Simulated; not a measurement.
hypothetical VN (zinc blende)

```xyz
2
Lattice="0.0000 2.1914 2.1914 2.1914 0.0000 2.1914 2.1914 2.1914 0.0000" Properties=species:S:1:pos:R:3 pbc="T T T"
N      3.2871     3.2871     3.2871
V      0.0000     0.0000     0.0000
```

The volume is varied about the relaxed value V₀ at fixed cell shape. Symmetry pins the atoms to their sites.

Calculation: PBEsol (plane waves to 420 eV, PAW, scalar-relativistic). k mesh 18×18×18 (Γ-centred), Fermi-Dirac smearing 0.05 eV. Energies are smeared free energies. Compression counts positive. VN is run without spin polarisation. VN was placed on the zincblende prototype; in this space group it isn't among the measured cells at hand, so it is a hypothetical phase, unless it forms under other conditions; the measured ambient cells at hand have space group No. 225. VN was relaxed with its symmetry unable to fall. ΔE is measured from the relaxed starting cell. The last digit holds for this mesh only.

```csv
V (Å³/atom),ΔE (meV/atom)
9.892,33.3
10.050,18.3
10.208,7.9
10.366,1.9
10.524,0.0
10.682,1.8
10.840,7.1
10.997,withheld
11.155,27.2
```

### Question
Fit a third-order Birch-Murnaghan form (E₀, V₀, B₀, B₀′ free) to the given rows and predict ΔE at V = 10.997.

### Answer
Least squares on the 8 given rows: ΔE = E₀ + (9V₀B₀/16)·y²·[2 + (B₀′ − 4)y], y = (V₀/V)^(2/3) − 1, with V₀ = 10.525 Å³/atom, B₀ = 254.0 GPa (160.2 GPa = 1 eV/Å³; the term in eV is multiplied by 1000), B₀′ = 3.85, E₀ = -0.02 meV/atom; root-mean-square residual 0.02 meV/atom. At 10.997 the fit gives 15.6 meV/atom; the calculation gives 15.7 meV/atom, so the interpolation is off by -0.1 (-0.6 %). For the pressure the fit gives -10.2 GPa against the computed -10.2 GPa.

(A scan under strain: stresses follow from slopes of the energy per volume, elastic moduli from its curvatures.)
